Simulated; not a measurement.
Relaxed candidate structures of HfN:

A. P4₂/mnm (No. 136), tP8, AFLOW prototype AB_tP8_136_g_f (as in BeO); a = 5.9327 Å, b = 5.9327 Å, c = 3.4510 Å, α = 90.00°, β = 90.00°, γ = 90.00°; N 4g (0.168, 0.168, 0.500); Hf 4f (0.310, 0.310, 0.000); non-magnetic

B. Fm-3m (No. 225), cF8, rock salt type; a = b = c = 4.5259 Å, α = β = γ = 90.00°; Hf 4b (0.500, 0.500, 0.500); N 4a (0.000, 0.000, 0.000); non-magnetic

C. P4₂/mmc (No. 131), tP4; a = b = 3.1070 Å, c = 5.9869 Å, α = β = γ = 90.00°; Hf 2e (0.000, 0.000, 0.250); N 2c (0.000, 0.500, 0.000); non-magnetic

Q: Rank these by energy per atom (lowest first), as r2SCAN (plane waves to 500 eV, PAW, scalar-relativistic) gives it.

A: B (reference, the lowest of the structures calculated here), A (+0.46 eV/atom), C (+0.74 eV/atom)

Probably no minimum, since a slightly shaken restart fell lower: P4₂/mnm, tP8, AFLOW prototype AB_tP8_136_g_f (as in BeO), non-magnetic (by 0.12 eV/atom, to P4₂/m). 1 run with a doubtful electronic state, a coarser numerical grid, an end not at rest or a source that can't be used is left out. 1 generated cell of layers, chains or molecules, poorly bound without dispersion, is left out. Each run could gain symmetry but not lose that of its start, so entries can be saddle points. From databases, or of a type measured for this composition: Fm-3m, cF8, rock salt type, non-magnetic; the others are generated cells (placed on structure types, drawn at random, substituted or restacked) that were not matched to a known phase here. Each structure is listed in the lowest spin state found for it. Static energies at zero pressure. Each cell has its own k-point mesh; energy differences are given only to the digits this allows. No spin polarisation in the result.
